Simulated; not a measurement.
This run works on a generated trial structure, not on a known crystal.

Input and command of a plane-wave DFT calculation:

```yaml
crystal:
  lattice:
    - [2.57143334, -3.35323917, 0.0]
    - [2.57143334, 3.35323917, 0.0]
    - [0.0, 0.0, 4.58040793]
  atoms:
    - { symbol: Mg, position: [0.5, 0.5, 0.5] }
    - { symbol: Au, position: [0.0, 0.0, 0.0] }
    - { symbol: Au, position: [0.0, 0.5, 0.5] }
    - { symbol: Au, position: [0.5, 0.0, 0.5] }
basis:
  ecutwfc: 420
kpoints:
  mp_grid: { grid: [5, 5, 4] }
hamiltonian:
  xc: pbe
scf:
  occupations: { method: gaussian, width: 0.2 }
  lower_state_search: "off"
output:
  forces: true
  stress: true
  eigenvalues: true
relax:
  adjacent_minimum: "off"
  f_tol: 0.08
  max_steps: 16
  cell: { stress_tol: 0.8 }
```

```bash
dft run input.yaml --threads 1 --pin off --max-ram 2560MiB --backend cpu --events-out ev --progress --plain --runs-dir out
```

Processor: Intel(R) Xeon(R) Platinum 8259CL CPU @ 2.50GHz (Skylake/Cascade Lake), 1 thread, on a host shared with other jobs.

Task: Estimate time, memory and problem size.

Result: About 69 s, peak memory 0.45 GiB. It solves 41 bands at 27 k points (after reduction by symmetry) with about 1467 plane waves (on the last cell), in 107 SCF iterations over 17 ionic steps, the closing evaluation included.
